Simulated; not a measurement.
A run. Input:

Input:
```yaml
crystal:
  lattice:
    - [3.9761847425, 0.0, 0.0]
    - [0.0, 3.9761847425, 0.0]
    - [0.0, 0.0, 3.9761847425]
  atoms:
    - { symbol: Na, position: [0.0, 0.0, 0.0] }
    - { symbol: Nb, position: [0.5, 0.5, 0.5] }
    - { symbol: O, position: [0.0, 0.5, 0.5] }
    - { symbol: O, position: [0.5, 0.5, 0.0] }
    - { symbol: O, position: [0.5, 0.0, 0.5] }
kpoints:
  mp_grid: { grid: [7, 7, 7] }
hamiltonian:
  xc: pbe
  pseudopotentials: { kind: paw }
scf:
  occupations: { method: fixed }
phonons:
  method: dfpt
  response_accuracy: low
  eigenvectors: true
  rigid_motions: translations
  dielectric: true
  raman: true
```

Output (shortened):

```
Pseudopotential: Na, paw, valence charge 9
Pseudopotential: Nb, paw, valence charge 13
Pseudopotential: O, paw, valence charge 6
Functional definition: PBE
Crystal: 5 atoms, lattice volume = 62.864 Å³
Basis set: ecut = 420 eV, 1237 PW (Γ), exchange–correlation on 54×54×54 points (8 copies of the dense FFT grid, shifted against one another)
Bands: 25, of which v1, the nominal top of the filled ones, is band 20 counted from 1 (19 counted from 0)
Symmetry: 48 space group operations
k-points: 100 of 343 (irreducible under 2 space group operations, time reversal used)
SCF iter   1: F=—  HF=-7746.008144 eV  |F-HF|=—  |Δ(HF+E_count)|=         —  Δρ=1.31e-3  dr2=7.11e-4  ethr=1.77e-3  ⟨swp⟩=4.2  Hψ=9760  notcnv=0  defer=232
preconditioner: auto → Resta (q_TF=auto, 2.530 Å⁻¹)
SCF iter   2: F=—  HF=-7746.008370 eV  |F-HF|=—  |Δ(HF+E_count)|=   2.26e-4  Δρ=6.72e-4  dr2=2.22e-4  ethr=1.78e-6  ⟨swp⟩=2.0  Hψ=5412  notcnv=0  defer=284
SCF iter   3: F=—  HF=-7746.008411 eV  |F-HF|=—  |Δ(HF+E_count)|=   4.07e-5  Δρ=3.23e-4  dr2=7.21e-5  ethr=5.55e-7  ⟨swp⟩=2.8  Hψ=4232  notcnv=0  defer=216
SCF iter   4: F=—  HF=-7746.008402 eV  |F-HF|=—  |Δ(HF+E_count)|=   9.03e-6  Δρ=8.60e-5  dr2=6.49e-6  ethr=1.80e-7  ⟨swp⟩=2.0  Hψ=3264  notcnv=0  defer=169
SCF iter   5: F=—  HF=-7746.008398 eV  |F-HF|=—  |Δ(HF+E_count)|=   3.53e-6  Δρ=2.95e-5  dr2=4.21e-7  ethr=1.62e-8  ⟨swp⟩=2.8  Hψ=4371  notcnv=0  defer=102
SCF iter   6: F=—  HF=-7746.008398 eV  |F-HF|=—  |Δ(HF+E_count)|=   4.38e-7  Δρ=9.16e-6  dr2=4.25e-8  ethr=1.05e-9  ⟨swp⟩=2.0  Hψ=4163  notcnv=0  defer=100
SCF iter   7: F=—  HF=-7746.008398 eV  |F-HF|=—  |Δ(HF+E_count)|=   2.04e-8  Δρ=1.40e-6  dr2=1.14e-9  ethr=1.06e-10  ⟨swp⟩=2.0  Hψ=3599  notcnv=0  defer=100
SCF iter   8: F=-7746.008398 eV  HF=-7746.008398 eV  |F-HF|=5.82e-11  |Δ(HF+E_count)|=  2.36e-11  Δρ=3.03e-7  dr2=3.56e-11  ethr=1.00e-12  ⟨swp⟩=9.3  Hψ=15212  notcnv=0
SCF 1 converged in 8 iterations: F = -7746.008398 eV  dr2 = 3.56e-11
NSCF: frozen V_eff on 7 k-points
DFPT response loops at Γ: preconditioner auto → none (the input reference at scf.mixing.eps_inf says where Resta's filter doesn't serve); β = 0.50 …
── the response to a field inside a basis, on 8×8×8 k-points: an SCF that follows is theirs, and a resumed run solves both again ──
Crystal: 5 atoms, lattice volume = 62.864 Å³
Bands: 21, of which v1, the nominal top of the filled ones, is band 20 counted from 1 (19 counted from 0)
k-points: 20
SCF iter   1: F=—  HF=-7746.001788 eV  |F-HF|=—  |Δ(HF+E_count)|=         —  Δρ=3.60e-4  dr2=1.64e-5  ethr=1.00e-1
preconditioner: auto → Resta (q_TF=auto, 2.530 Å⁻¹)
SCF iter   2: F=—  HF=-7746.001792 eV  |F-HF|=—  |Δ(HF+E_count)|=   3.72e-6  Δρ=1.60e-4  dr2=6.03e-6  ethr=4.09e-8
SCF iter   3: F=—  HF=-7746.001794 eV  |F-HF|=—  |Δ(HF+E_count)|=   1.86e-6  Δρ=7.64e-5  dr2=7.79e-7  ethr=1.51e-8
SCF iter   4: F=—  HF=-7746.001794 eV  |F-HF|=—  |Δ(HF+E_count)|=   6.39e-7  Δρ=7.87e-6  dr2=3.48e-8  ethr=1.95e-9
SCF iter   5: F=—  HF=-7746.001794 eV  |F-HF|=—  |Δ(HF+E_count)|=   1.64e-8  Δρ=1.34e-6  dr2=1.62e-9  ethr=8.69e-11
SCF iter   6: F=—  HF=-7746.001794 eV  |F-HF|=—  |Δ(HF+E_count)|=  4.27e-10  Δρ=3.28e-7  dr2=1.06e-10  ethr=4.04e-12
SCF iter   7: F=-7746.001794 eV  HF=-7746.001794 eV  |F-HF|=1.82e-12  |Δ(HF+E_count)|=  1.82e-12  Δρ=6.59e-8  dr2=2.59e-12  ethr=1.00e-12
SCF 1 converged in 7 iterations: F = -7746.001794 eV  dr2 = 2.59e-12
DFPT response loops at Γ: mixed as the last ones told, above
DFPT response loops at Γ: mixed as the last ones told, above
SCF converged after 8 iterations
Free energy (F): -7746.008398 eV
Harris-Foulkes:  -7746.008398 eV  (|F-HF|=5.82e-11)
Internal energy: -7746.008398 eV  (E = F + TS)
E sigma→0 (E₀):  -7746.008398 eV
Fermi energy:    7.079671 eV
--- Per-component energies (eV) ---
  E_band       = -386.840859
  E_kinetic    = 1040.259500
  E_local      = -3165.186203  (includes V_loc(G=0)·N_el)
  E_nonlocal   = 372.131347
  E_hartree    = 1082.244719
  E_xc         = -436.933387
  E_vxc        = -546.680288  (∫ρ·V_xc dr)
  E_paw        = -3808.597694  (= ΣΔE_a)
  E_vpaw       = -251.861761  (= ΣTr[D̂ρ^β])
  E_aug_tail   = 0.007191  (compensation charges beyond the density's cutoff)
  E_ewald      = -2829.933871
  E_smearing   =  0.000000  (= −TS)
  E_closure    = 0.000000  (closes the sum)
  Σ components = -7746.008398   (vs F -7746.008398, Δ=0.00e0)
  [band-id]    e_kinetic+e_local+e_nonlocal+2·e_hartree+e_vxc+e_vpaw+e_augmentation_tail = -386.840775   (vs E_band -386.840859, Δ=8.38e-5)
--- Band table (eV; the first three rows and the last of 100) ---
  k-point 0: bands = ["-47.7269", "-42.9406", "-23.8203", "-23.8203", "-23.8203", "-14.8508", "-14.8508", "-14.8508", "-10.1856", "-9.6784", "-9.6784", "4.6470", "4.6470", "4.6470", "6.0667", "6.0667", "6.0667", "6.3781", "6.3781", "6.3781", "8.7932", …
  k-point 1: bands = ["-47.7265", "-42.9405", "-23.8481", "-23.8193", "-23.8193", "-14.8549", "-14.8507", "-14.8507", "-10.1098", "-9.6746", "-9.5469", "4.2546", "4.6189", "4.6189", "5.7378", "5.7625", "5.7625", "5.9988", "6.3193", "6.3193", "8.8066", …
  k-point 2: bands = ["-47.7256", "-42.9404", "-23.9095", "-23.8171", "-23.8171", "-14.8638", "-14.8503", "-14.8503", "-10.0124", "-9.6660", "-9.1439", "3.0776", "4.5095", "4.5095", "5.0363", "5.2932", "5.2932", "5.8530", "6.3036", "6.3036", "8.8370", …
  k-point 99: bands = ["-47.7223", "-42.9401", "-23.9515", "-23.9514", "-23.8380", "-14.8624", "-14.8619", "-14.8508", "-9.6070", "-8.7113", "-8.6946", "1.8364", "2.3751", "2.5484", "3.7610", "3.7911", "4.8673", "5.9861", "5.9879", "7.0485", "11.4468", …
--- Phonons (Γ-DFPT): 4 representative perturbations + reference, on 100 of 343 k-points (Σ response iterations 12) ---
  ASR residual: 1.530e-3 → 0.000e0 eV/Å²; symmetrization residual: 2.164e-4 eV/Å²
  ASR residual per site (eV/Å²): 1.04e-4 1.47e-3 1.53e-3 1.53e-3 1.53e-3
  Γ frequencies (cm⁻¹): -199.63 -199.63 -199.63 0.00 0.00 0.00 107.96 107.96 107.96 174.10 174.10 174.10 510.04 510.04 510.04
  ε∞ (high-frequency dielectric tensor):
        6.134957     0.000000     0.000000
        0.000000     6.134957     0.000000
        0.000000     0.000000     6.134957
  ε⁰ (static dielectric tensor): not given — an optical mode at Γ is not stable, and the ionic part, a sum over the modes at Γ, is formed only where all of …
  softest optical mode at Γ: -199.63 cm⁻¹; the repairs (sum rule, projections) moved no ω² at Γ by more than (9.01 cm⁻¹)²
  Born effective charges Z* (e; rows j = field, columns β = displacement):
    site 0:
         1.13391    0.00000    0.00000
         0.00000    1.13391    0.00000
         0.00000    0.00000    1.13391
    site 1:
         9.51887    0.00000    0.00000
         0.00000    9.51887    0.00000
         0.00000    0.00000    9.51887
    site 2:
        -7.33138    0.00000    0.00000
         0.00000   -1.66069    0.00000
         0.00000    0.00000   -1.66069
    site 3:
        -1.66069    0.00000    0.00000
         0.00000   -1.66069    0.00000
         0.00000    0.00000   -7.33138
    site 4:
        -1.66069    0.00000    0.00000
         0.00000   -7.33138    0.00000
         0.00000    0.00000   -1.66069
  Z* charge neutrality: 1.017e-3 e pre-enforcement
  solved inside a basis spanned on kpoints, on 8×8×8 k-points transformed towards the longest dipole: ε∞ is read to err by 1.8e-2, Z* by 3.4e-2 e (field_mesh …
  Raman tensors (in the event stream and the table raman_tensors.tsv) …
  optical modes at Γ without the LO–TO term, one row a degenerate level:
      ω (cm⁻¹)  modes    IR ((D/Å)²/amu)  static Raman (Å⁴/amu)  depolarisation
       -199.63      3           235.0452                 0.0000               —
        107.96      3             1.1489                 0.0000               —
        174.10      3             0.0000                 0.0000               —
        510.04      3            91.5603                 0.0000               —
  optical modes at Γ + LO–TO along q̂ = [1.0000, 0.0000, 0.0000]:
      ω (cm⁻¹)  modes    IR ((D/Å)²/amu)  static Raman (Å⁴/amu)  depolarisation
       -199.63      2           156.6968                 0.0000               —
        106.50      1             0.0083                 0.0000               —
        107.96      2             0.7659                 0.0000               —
        174.10      3             0.0000                 0.0000               —
        375.27      1             7.1597                 0.0000               —
        510.04      2            61.0402                 0.0000               —
        827.03      1           102.0835                 0.0000               —
  optical modes at Γ + LO–TO along q̂ = [0.0000, 1.0000, 0.0000]:
      ω (cm⁻¹)  modes    IR ((D/Å)²/amu)  static Raman (Å⁴/amu)  depolarisation
       -199.63      2           156.6968                 0.0000               —
        106.50      1             0.0083                 0.0000               —
        107.96      2             0.7659                 0.0000               —
        174.10      3             0.0000                 0.0000               —
        375.27      1             7.1597                 0.0000               —
        510.04      2            61.0402                 0.0000               —
        827.03      1           102.0835                 0.0000               —
  optical modes at Γ + LO–TO along q̂ = [0.0000, 0.0000, 1.0000]:
      ω (cm⁻¹)  modes    IR ((D/Å)²/amu)  static Raman (Å⁴/amu)  depolarisation
       -199.63      2           156.6968                 0.0000               —
        106.50      1             0.0083                 0.0000               —
        107.96      2             0.7659                 0.0000               —
        174.10      3             0.0000                 0.0000               —
        375.27      1             7.1597                 0.0000               —
        510.04      2            61.0402                 0.0000               —
        827.03      1           102.0835                 0.0000               —
```

Cost: roughly 4 core-minutes on shared cores.

Space group Pm-3m (cubic perovskite). This is a known high-temperature phase of the composition, computed here at zero pressure and temperature. The PBE relaxation kept the symmetry of its start. At this level the phase is dynamically unstable (imaginary phonons). The run is not spin-polarised. Scalar-relativistic: spin–orbit coupling is off unless named, which matters more the heavier the elements.

Potentials: the later of the program's two PAW sets.

The program is a plane-wave DFT code.
